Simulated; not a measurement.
Each is relaxed and computed with DFT-PBE with PAW potentials. Which is the only metal?
A) SiO2, R3m (Si on 3a, O on 3a, O on 3a)
B) TaSi, NiAs type
C) SiC, P6_222 (Si on 3d, C on 3c)
D) TlBr, NiAs type

B, TaSi, NiAs type. TaSi: metal; SiC: gap 0.87 eV (indirect); TlBr: gap 1.92 eV (direct); SiO2: gap 3.19 eV (indirect). Constructed cells (a structure type filled with these elements, in neither database checked): TaSi, NiAs type; SiC, P6_222 (Si on 3d, C on 3c); TlBr, NiAs type; SiO2, R3m (Si on 3a, O on 3a, O on 3a). Not the usual ambient phase: TlBr, NiAs type; SiC, P6_222 (Si on 3d, C on 3c); SiO2, R3m (Si on 3a, O on 3a, O on 3a). Weakly bound layers, chains or molecules computed without a dispersion correction, so cells and soft constants are ill determined: SiO2, R3m (Si on 3a, O on 3a, O on 3a). All cells were relaxed under the symmetry of their starts (and spin orders); stability against distortions was not tested throughout. Rows with no word on spin ran without spin polarisation. Scalar-relativistic: spin–orbit coupling is off unless named, which matters more the heavier the elements.

Potentials: the later of the program's two PAW sets.
